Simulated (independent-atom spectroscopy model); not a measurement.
Calculated thin-foil intensities (RBEB ionisation, xraylib yields and rates) for an ideal detector. Only a fixed set of main lines is modelled (Kα, Kβ; from Sc Lℓ, Lη, Lα, Lβ1-4,6,15, Lγ1-3; from Gd Mα and Mβ, which are rough), and Siegbahn partners within 80 eV are merged at their weighted mean. Lines under 0.5 % are left out. Conditions: 120 keV beam, spectrum up to 20 keV.

Q: Which composition gives this spectrum?

| energy (keV) | relative intensity |
| --- | --- |
| 2.050 | 74.5 |
| 2.127 | 34.7 |
| 4.993 | 4.1 |
| 5.589 | 1.1 |
| 5.633 | 100.0 |
| 6.196 | 6.6 |
| 6.206 | 44.0 |
| 6.317 | 9.6 |
| 6.370 | 0.94 |
| 6.587 | 16.7 |
| 7.183 | 7.6 |
| 7.482 | 3.9 |
| 8.266 | 2.1 |
| 9.362 | 4.4 |
| 9.443 | 38.8 |
| 10.840 | 0.52 |
| 10.854 | 2.0 |
| 11.071 | 15.6 |
| 11.235 | 2.4 |
| 11.248 | 8.0 |
| 12.942 | 3.0 |
| 13.273 | 0.51 |
| 13.361 | 0.64 |

In this model the signal per atom, relative to the largest, is 1.00 for the peak at 2.050, 0.575 for the peak at 5.633.

A. Sm₇Pt₃
B. SmPt₂
C. SmPt
D. Sm₃Pt₄

A: A. Assignments: 2.050 Pt Mα1,2, 2.127 Pt Mβ, 4.993 Sm Lℓ, 5.589 Sm Lη, 5.633 Sm Lα1,2, 6.196 Sm Lβ4, 6.206 Sm Lβ1, 6.317 Sm Lβ3, 6.370 Sm Lβ6, 6.587 Sm Lβ2,15, 7.183 Sm Lγ1, 7.482 Sm Lγ2,3, 8.266 Pt Lℓ, 9.362 Pt Lα2, 9.443 Pt Lα1, 10.840 Pt Lβ6, 10.854 Pt Lβ4, 11.071 Pt Lβ1, 11.235 Pt Lβ3, 11.248 Pt Lβ2,15, 12.942 Pt Lγ1, 13.273 Pt Lγ2, 13.361 Pt Lγ3. Intensity over signal per atom gives Pt 74.5/1.00 ≈ 75, Sm 100.0/0.575 ≈ 170, in the ratio 3 : 7.
